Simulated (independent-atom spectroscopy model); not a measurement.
Angle-resolved photoemission from 1.3 nm Al on GaN

Simulated: angle-resolved photoelectron peak ratio of a uniform film on a substrate, with effective attenuation lengths from TPP-2M inelastic mean free paths (nominal band gaps) corrected for elastic scattering by the single-scattering albedo, Dirac-Hartree-Slater cross sections, magic-angle geometry in the dipole approximation. Angles are from the surface normal. Film Al (2.4 g/cm³) on GaN (6.15 g/cm³), photon energy 1486.7 eV, peaks Al 2s (film) and Ga 2p3/2 (substrate).

Attenuation lengths: 2.87 nm for the film peak in the film, 0.964 nm for the substrate peak in the film and 0.707 nm in the substrate.

The ratio is R = R∞·[1 − exp(−d/(L_f cos θ))]/exp(−d/(L_s cos θ)), with L_f and L_s the first two lengths and R∞ = 0.1745 the ratio of the bulk signals, which holds the third.

| emission angle (°) | film/substrate ratio |
| --- | --- |
| 0 | 0.245 |
| 10 | 0.253 |
| 20 | 0.280 |
| 30 | 0.337 |
| 40 | 0.453 |
| 45 | 0.556 |
| 50 | 0.719 |
| 55 | 1.00 |
